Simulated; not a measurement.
Theory: DFT PBE, scalar-relativistic, plane waves, PAW. All cells share a 420 eV cutoff and Γ-centred k meshes spaced about 0.3 Å⁻¹ or finer (0.25 for metals, 2π included). No spin polarisation.

Formation energies are uncorrected and refer to the elements' standard structures at the same level. The references include grey tin.

These are static total energies at zero pressure. The zero gap may come from the functional, which often closes small gaps.

The competitors are the elements and 3 reference phases of this chemical system (from databases or known types: Sn3Ge, SnGe, SnGe2), relaxed at the same level; other known phases may be missing.

Q: Suggest a crystal containing Sn and Ge that lies within 0.1 eV/atom of the hull of database phases or under it, and is metallic.

A: SnGe2, space group P-3m1 (No. 164), at 0.040 eV/atom against the elements, with no gap on its mesh. Around Sn lie 3 Ge at 2.65 Å and 1 Sn at 2.87 Å; around Ge on its first site lie 1 Ge at 2.50 Å and 3 Sn at 2.65 Å; around Ge on its second site lie 4 Ge at 2.50–2.59 Å.

```cif
data_structure
_symmetry_space_group_name_H-M 'P-3m1'
_symmetry_Int_Tables_number 164
_cell_length_a 4.2923
_cell_length_b 4.2923
_cell_length_c 10.5335
_cell_angle_alpha 90.000
_cell_angle_beta 90.000
_cell_angle_gamma 120.000
_cell_volume 168.07
loop_
_atom_site_label
_atom_site_type_symbol
_atom_site_symmetry_multiplicity
_atom_site_Wyckoff_symbol
_atom_site_fract_x
_atom_site_fract_y
_atom_site_fract_z
_atom_site_occupancy
Sn1 Sn 2 c 0.00000 0.00000 0.86360 1
Ge1 Ge 2 d 0.33333 0.66667 0.77339 1
Ge2 Ge 2 d 0.33333 0.66667 0.53630 1
```

The lowest competing mixture:

```tsv
phase	space group	source	share of atoms	ΔE_f (eV/atom)
Sn	-	element	0.3333	0.000
Ge	-	element	0.6667	-0.0032
```

The lowest database cell of Ge (-0.0032) lies slightly below the reference, hence the non-zero entry.

The candidate lies 42 meV/atom above it. The candidate matches no cell in the subsets of the Crystallography Open Database and the Materials Project at hand. That margin is within the range where metastable phases are often made. Phonons aren't part of this comparison. Other answers may fit too; this one was computed.
